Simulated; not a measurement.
Relaxed Cu3Au (Cu3Au type):

```
CELL_PARAMETERS angstrom
      7.56101     0.00000     0.00000
      0.00000     3.78050     0.00000
      0.00000     0.00000     3.78050
ATOMIC_POSITIONS crystal
  Cu 0.00000 0.50000 0.50000
  Cu 0.50000 0.50000 0.50000
  Cu 0.25000 0.50000 0.00000
  Cu 0.75000 0.50000 0.00000
  Cu 0.25000 0.00000 0.50000
  Cu 0.75000 0.00000 0.50000
  Au 0.00000 0.00000 0.00000
  Au 0.50000 0.00000 0.00000
```

The atoms are displaced by Q × the pattern below (from a DFPT mode at X = (0.5, 0.0, 0.0), largest move 1; Q in Å), at fixed cell. It is one choice among 2 degenerate patterns. (q is in reciprocal vectors of the primitive cell; the cell shown is doubled to hold the pattern.)

```
atom      x      y       z
----  -----  -----  ------
Cu1   0.000  0.000  -0.890
Cu2   0.000  0.000   0.890
Au7   0.000  0.000  -1.000
Au8   0.000  0.000   1.000
```

Atoms not listed stay in place.

All values below come from PBE (plane waves to 420 eV, PAW, scalar-relativistic). k mesh 6×12×12 (Γ-centred), Fermi-Dirac smearing 0.05 eV. The energy includes the smearing's −TS. With partly filled bands, energies and forces of such displacements shift with the k mesh and the smearing. Cu3Au is run without spin polarisation. Cu3Au was relaxed with its symmetry unable to fall. Spin-orbit coupling is left out, though Au is heavy. The zero of ΔE is the undisplaced structure. The last digit holds for this mesh only.

| Q (Å) | ΔE (meV/cell) |
|---|---|
| -0.2800 | 443.0 |
| -0.2333 | 304.2 |
| -0.1867 | 192.9 |
| -0.1400 | 107.7 |
| -0.0933 | withheld |
| -0.0467 | 11.9 |
| 0.0000 | 0.0 |
| 0.0467 | 11.9 |
| 0.0933 | withheld |
| 0.1400 | 107.7 |
| 0.1867 | 192.9 |
| 0.2333 | 304.2 |
| 0.2800 | 443.0 |

Q: Fit an even polynomial form (powers 2, 4) to the given rows and predict ΔE at Q = -0.0933.

A: Least squares on the 11 given rows: ΔE = (5444)·Q² + (2642)·Q⁴, in meV/cell with Q in Å; root-mean-square residual 0.05 meV/cell. At -0.0933 the fit gives 47.6 meV/cell; the calculation gives 47.6 meV/cell, the same to the digits shown. The quadratic term alone would give 47.4 meV/cell.

(For displaced atoms, the force is minus the slope of the energy, and its curvature is a force constant, which sets phonon frequencies.)
